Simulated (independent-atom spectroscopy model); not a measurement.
Calculated: angle-resolved photoelectron peak ratio of a uniform film on a substrate, with effective attenuation lengths from TPP-2M inelastic mean free paths (nominal band gaps) corrected for elastic scattering by the single-scattering albedo, Dirac-Hartree-Slater cross sections, magic-angle geometry in the dipole approximation. Angles are from the surface normal. Film Al (2.69 g/cm³) on SiO₂ (2.2 g/cm³), photon energy 1486.7 eV, peaks Al 2s (film) and O 1s (substrate).

Attenuation lengths: 2.77 nm for the film peak in the film, 2.03 nm for the substrate peak in the film and 2.59 nm in the substrate.

Q: The model is R = R∞·[1 − exp(−d/(L_f cos θ))]/exp(−d/(L_s cos θ)), with L_f and L_s the lengths of the film and substrate peaks in the film, and R∞ = 0.3764 the ratio of the two bulk signals. How thick is the film?

```csv
emission angle (°),film/substrate ratio
0,37.2
10,40.0
20,50.4
30,77.2
40,156
45,259
```

A: d = 9.4 nm. At normal emission 1 − exp(−d/L_f) = 0.967 and exp(−d/L_s) = 0.00978, which gives R ≈ 37.2.
